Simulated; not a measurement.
A run. Input:

Input:
```yaml
crystal:
  lattice:
    - [4.6248416674, 0.0, 0.0]
    - [-2.3124208337, 4.0052303724, 0.0]
    - [0.0, 0.0, 5.9036037222]
  atoms:
    - { symbol: Te, position: [0.2533380034, 0.0, 0.3333333333] }
    - { symbol: Te, position: [0.0, 0.2533380034, 0.6666666667] }
    - { symbol: Te, position: [0.7466619966, 0.7466619966, 0.0] }
kpoints:
  mp_grid: { grid: [7, 7, 5] }
  band_path:
    path:
      - [[0.0, 0.0, 0.0], [0.5, 0.0, 0.0], [0.3333333333, 0.3333333333, 0.0], [0.0, 0.0, 0.0], [0.0, 0.0, 0.5], [0.5, 0.0, 0.5], [0.3333333333, 0.3333333333, 0.5], [0.0, 0.0, 0.5]]  # Γ-M-K-Γ-A-L-H-A
      - [[0.5, 0.0, 0.5], [0.5, 0.0, 0.0]]  # L-M
      - [[0.3333333333, 0.3333333333, 0.5], [0.3333333333, 0.3333333333, 0.0]]  # H-K
      - [VBM, CBM]
    npoints: 12
hamiltonian:
  xc: r2scan
  pseudopotentials: { paw: { folder: ./paw }, kind: paw }
scf:
  n_extra_bands: 8
  convergence: { dr2_threshold: 0.0000000001 }
  occupations: { method: fixed }
checkpoint: { write: static.run }
output:
  forces: true
  stress: true
  eigenvalues: true
  cutoff_correction: 700 eV
  dos:
    e_range: [-15.0, 12.0]
    de: 0.05
    nscf_kmesh: { grid: [11, 11, 7] }
    projected: { site_lists: { cell: [Te] } }
```

Output (shortened):

```
Pseudopotential: Te, paw, valence charge 16
Functional definition: r2SCAN
Crystal: 3 atoms, lattice volume = 109.356 Å³
Basis set: ecut = 500 eV, 2799 PW (Γ), exchange–correlation on 144×144×180 points (64 copies of the dense FFT grid, shifted against one another)
Bands: 32, of which v1, the nominal top of the filled ones, is band 24 counted from 1 (23 counted from 0)
Symmetry: 6 space group operations
Space group: P3121 (ITA 152), of the structure as read, at distance tolerance 4.8e-5 Å
k-points: 32 of 245 (time reversal used)
iter 1 solved again at ethr=5.24e-4 eV; its pass at ethr=3.10e-3 eV (dr2=2.51e-1 eV) is discarded
SCF iter   1: F=—  HF=-20984.655865 eV  |F-HF|=—  |Δ(HF+E_count)|=         —  Δρ=1.74e-2  dr2=2.49e-1  dr2_τ=4.92e-3  ethr=5.24e-4  ⟨swp⟩=1.0  Hψ=5155  notcnv=0  defer=177
preconditioner: auto → Resta (q_TF=auto, 2.378 Å⁻¹)
SCF iter   2: F=—  HF=-20984.694962 eV  |F-HF|=—  |Δ(HF+E_count)|=   3.91e-2  Δρ=1.03e-2  dr2=8.57e-2  dr2_τ=5.79e-4  ethr=5.18e-4  ⟨swp⟩=2.0  Hψ=987  notcnv=0  defer=192
SCF iter   3: F=—  HF=-20984.709764 eV  |F-HF|=—  |Δ(HF+E_count)|=   1.48e-2  Δρ=9.41e-4  dr2=1.12e-3  dr2_τ=2.60e-5  ethr=1.79e-4  ⟨swp⟩=2.6  Hψ=1221  notcnv=0  defer=192
SCF iter   4: F=—  HF=-20984.710397 eV  |F-HF|=—  |Δ(HF+E_count)|=   6.33e-4  Δρ=2.96e-4  dr2=7.60e-5  dr2_τ=2.82e-6  ethr=2.33e-6  ⟨swp⟩=3.2  Hψ=1961  notcnv=0  defer=192
SCF iter   5: F=—  HF=-20984.710432 eV  |F-HF|=—  |Δ(HF+E_count)|=   3.52e-5  Δρ=7.42e-5  dr2=5.25e-6  dr2_τ=1.68e-7  ethr=1.58e-7  ⟨swp⟩=2.0  Hψ=1708  notcnv=0  defer=190
SCF iter   6: F=—  HF=-20984.710432 eV  |F-HF|=—  |Δ(HF+E_count)|=   1.11e-7  Δρ=1.64e-5  dr2=3.36e-7  dr2_τ=8.48e-9  ethr=1.09e-8  ⟨swp⟩=2.0  Hψ=1723  notcnv=0  defer=176
SCF iter   7: F=—  HF=-20984.710438 eV  |F-HF|=—  |Δ(HF+E_count)|=   6.26e-6  Δρ=4.78e-6  dr2=4.56e-8  dr2_τ=5.62e-10  ethr=7.00e-10  ⟨swp⟩=3.0  Hψ=2026  notcnv=0  defer=164
SCF iter   8: F=—  HF=-20984.710438 eV  |F-HF|=—  |Δ(HF+E_count)|=   4.20e-9  Δρ=9.79e-7  dr2=1.09e-9  dr2_τ=6.64e-11  ethr=9.49e-11  ⟨swp⟩=2.9  Hψ=1737  notcnv=0  defer=164
SCF iter   9: F=-20984.710438 eV  HF=-20984.710438 eV  |F-HF|=5.09e-11  |Δ(HF+E_count)|=  5.75e-10  Δρ=2.23e-7  dr2=4.57e-11  dr2_τ=6.63e-13  ethr=1.00e-12  ⟨swp⟩=18.8  Hψ=8345  notcnv=0
SCF 1 converged in 9 iterations: F = -20984.710438 eV  dr2 = 4.57e-11
NSCF: frozen V_eff on 34 k-points
NSCF: frozen V_eff on 34 k-points
NSCF: frozen V_eff on 34 k-points
NSCF: frozen V_eff on 34 k-points
NSCF: frozen V_eff on 16 k-points
NSCF: frozen V_eff on 19 k-points
NSCF: frozen V_eff on 24 k-points
NSCF: frozen V_eff on 19 k-points
NSCF: frozen V_eff on 13 k-points
NSCF: frozen V_eff on 14 k-points
NSCF: frozen V_eff on 10 k-points
NSCF: frozen V_eff on 10 k-points
NSCF: frozen V_eff on 10 k-points
NSCF: frozen V_eff on 4 k-points
NSCF: frozen V_eff on 10 k-points
NSCF: frozen V_eff on 10 k-points
NSCF: frozen V_eff on 12 k-points
NSCF: frozen V_eff on 4 k-points
NSCF: frozen V_eff on 124 k-points
NSCF: frozen V_eff on 94 k-points
SCF converged after 9 iterations
Free energy (F): -20984.710438 eV
Harris-Foulkes:  -20984.710438 eV  (|F-HF|=5.09e-11)
Internal energy: -20984.710438 eV  (E = F + TS)
E sigma→0 (E₀):  -20984.710438 eV
Estimated correction to a cutoff of 700 eV: -0.001733 eV
Fermi energy:    7.359808 eV
--- Per-component energies (eV) ---
  E_band       = -880.515482
  E_kinetic    = 512.530728
  E_local      = -5180.360353  (includes V_loc(G=0)·N_el)
  E_nonlocal   = 193.794314
  E_hartree    = 2556.935667
  E_xc         = -339.008037
  E_vxc        = -325.030107  (∫ρ·V_xc dr)
  E_paw        = -14081.392860  (= ΣΔE_a)
  E_vpaw       = -1214.939086  (= ΣTr[D̂ρ^β])
  E_aug_tail   = 0.000060  (compensation charges beyond the density's cutoff)
  E_vtau       = 19.617485  (kinetic-family band-sum trace: ∫τ·v_τ [+ j·A + Jᵃ·Aᵃ] dr)
  E_ewald      = -4648.064579
  E_core_change = 0.854621  (= ΣΔE_core)
  E_smearing   =  0.000000  (= −TS)
  E_closure    =  0.000000  (closes the sum)
  Σ components = -20984.710438   (vs F -20984.710438, Δ=0.00e0)
  [band-id]    e_kinetic+e_local+e_nonlocal+2·e_hartree+e_vxc+e_vpaw+e_augmentation_tail+e_vtau = -880.515623   (vs E_band -880.515482, Δ=-1.41e-4)
--- Forces (eV/Å), atoms counted from 1 ---
  atom   1  Te    -0.00008089     0.00000000     0.00000000
  atom   2  Te     0.00004044    -0.00007005     0.00000000
  atom   3  Te     0.00004044     0.00007005     0.00000000
  max |Σ_I F_I| component: 1.85e-16 eV/Å
--- Stress (GPa, compression-positive) ---
        0.000132       0.000000       0.000000
        0.000000       0.000132       0.000000
        0.000000       0.000000      -0.000520
  P = ⅓ Tr σ = -0.0001 GPa (-0.001 kbar)
--- Band table (eV; the first three rows and the last of 32) ---
  k-point 0: bands = ["-30.6545", "-30.6545", "-30.5925", "-30.5856", "-30.5856", "-30.5081", "-30.4224", "-30.4167", "-30.4167", "-30.3792", "-30.3792", "-30.3783", "-30.3578", "-30.3213", "-30.3213", "-6.3275", "-2.9174", "-2.9174", "4.3189", "4.5301", …
  k-point 1: bands = ["-30.6716", "-30.6328", "-30.5941", "-30.5924", "-30.5754", "-30.5170", "-30.4224", "-30.4201", "-30.4126", "-30.3811", "-30.3782", "-30.3780", "-30.3530", "-30.3252", "-30.3198", "-6.1764", "-4.0423", "-1.7799", "4.0253", "4.4093", …
  k-point 2: bands = ["-30.6808", "-30.6127", "-30.6000", "-30.5960", "-30.5597", "-30.5379", "-30.4226", "-30.4221", "-30.4097", "-30.3826", "-30.3778", "-30.3775", "-30.3426", "-30.3324", "-30.3195", "-5.7290", "-5.0045", "-0.9545", "3.5372", "4.6313", …
  k-point 31: bands = ["-30.6800", "-30.6103", "-30.5988", "-30.5942", "-30.5592", "-30.5374", "-30.4238", "-30.4223", "-30.4085", "-30.3855", "-30.3768", "-30.3756", "-30.3518", "-30.3387", "-30.3092", "-4.9778", "-4.4393", "-2.4134", "2.4285", "2.7334", …
```

Cost: roughly 2.8 core-minutes on shared cores.

Space group P3_121 (trigonal Se type). The cell was relaxed with r²SCAN under the symmetry of its start. A crystal of weakly bound chains computed without a dispersion correction: the cell and the soft elastic constants depend strongly on that. Scalar-relativistic: spin–orbit coupling is off unless named, which matters more the heavier the elements.

Potentials: the earlier of the program's two PAW sets. The files were generated under PBE; for other functionals the program regenerates the frozen cores, and for LDA and PBEsol the local potential too.

The program is a plane-wave DFT code.
